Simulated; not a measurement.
These are results of DFT PBEsol, scalar-relativistic, plane waves, PAW, not measurements. Cutoff 420 eV, Γ-centred k meshes of 810 to 4096 points, fixed occupations in insulators, in metals Fermi–Dirac smearing of 0.15 eV (Gaussian, 0.2 eV, where magnetic), no spin polarisation. Some cells are trial structures made by swapping elements. Values of metals depend on mesh and smearing. Spin–orbit coupling is left out. Each crystal stands at its own equilibrium volume, in the symmetry named.

Question: Order these crystals by the shear modulus (Hill), lowest first.
A. YC2 (I4/mmm, 3 atoms in the cell, 13.5 Å³/atom, Y next to 10 C)
B. Be5Sn (P6/mmm, 6 atoms in the cell, 11.0 Å³/atom, Sn next to 18 Be)
C. CuPd (Pm-3m, 2 atoms in the cell, 13.0 Å³/atom, Cu next to 8 Pd)
D. NbH2 (Fm-3m, 3 atoms in the cell, 7.7 Å³/atom, Nb next to 8 H)
E. Hf3N2 (R-3m, 5 atoms in the cell, 13.6 Å³/atom, N next to 6 Hf)

Answer: B (27 GPa), A (42 GPa), C (52 GPa), D (78 GPa), E (138 GPa).

Cost: 5 timed runs behind this (PBEsol elastic-constant; inputs of 2 to 6 atoms) needed 74 s to 26 min of wall time each (median 7.8 min), on one thread of Arm Neoverse V1 or Intel Xeon 6975P-C (Granite Rapids), where recorded. Some hosts were shared, and the program was a development build.
